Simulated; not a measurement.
Relaxing AuCu3-type ThPb₃

**What was measured.** A cell as deposited of cubic ThPb3 (space group Pm-3m), temperature not stated, from the Crystallography Open Database (1983), has a = 4.859 Å and 28.68 Å³/atom.

Method: LDA, scalar-relativistic; no spin polarisation; PAW, 420 eV, 8×8×8 k-mesh, Gaussian smearing of 0.05 eV. The datasets are the program's generated set soft_2.

The start was a prototype's sites filled with these elements; the Crystallography Open Database holds the compound in this structure.

The first cell, 8 % over the database's volume:

```cif
data_structure
_symmetry_space_group_name_H-M 'P 1'
_symmetry_Int_Tables_number 1
_cell_length_a 4.9812
_cell_length_b 4.9812
_cell_length_c 4.9812
_cell_angle_alpha 90.000
_cell_angle_beta 90.000
_cell_angle_gamma 90.000
_cell_volume 123.59
loop_
_atom_site_label
_atom_site_type_symbol
_atom_site_fract_x
_atom_site_fract_y
_atom_site_fract_z
_atom_site_occupancy
Th1 Th 0.00000 0.00000 0.00000 1
Pb1 Pb 0.00000 0.50000 0.50000 1
Pb2 Pb 0.50000 0.50000 0.00000 1
Pb3 Pb 0.50000 0.00000 0.50000 1
```

The first steps of the search for zero pressure:

```csv
run,level,k-mesh,kind,V (Å³/atom),P (GPa),gap on the mesh (eV)
1,LDA,8×8×8,fixed cell,30.90,-6.4,metal
```

**Question.** At which volume does LDA reach zero pressure?

**Answer.** 27.52 Å³/atom, about 10.9 % under the start.

The steps that followed:

```csv
run,level,k-mesh,kind,V (Å³/atom),P (GPa),E − E(final) (meV/atom),gap on the mesh (eV)
2,LDA,8×8×8,fixed cell,29.58,-4.4,30.4,metal
3,LDA,8×8×8,fixed cell,28.10,-1.4,2.6,metal
4,LDA,8×8×8,fixed cell,27.52,0.0,0.0,metal
```

The cell is relaxed to zero pressure at this level.

The final structure (symmetry read at 0.01 Å). It takes space group Pm-3m (No. 221, cubic). The conventional cell has a = 4.792 Å, b = 4.792 Å, c = 4.792 Å, α = 90.00°, β = 90.00°, γ = 90.00°. Th (site symmetry m-3m) is surrounded by 12 Pb at 3.39 Å. Around Pb (site symmetry 4/mmm) lie 4 Th at 3.39 Å and 8 Pb at 3.39 Å. (Neighbours are counted to 15 % beyond the shortest distance.)

```csv
atom,site,symmetry,x,y,z
Th,1a,m-3m,0.0000,0.0000,0.0000
Pb,3c,4/mm.m,0.0000,0.5000,0.5000
```

At the final geometry the gap, band path included, is zero (metallic). Against the elements' standard states, run alike and uncorrected, the formation energy is -0.29 eV/atom. The runs in the table took roughly 1.1 core-minutes.

**Against experiment.** LDA gives 4.792 Å and 27.52 Å³/atom, −4.1 % in volume (−1.4 % in length) from the database's cell. LDA overbinds and usually gives cells that are too small. Spin–orbit coupling, left out, also moves the volume of such heavy elements' compounds.

For elements this heavy, spin–orbit coupling would shift levels and gaps; it isn't included here.
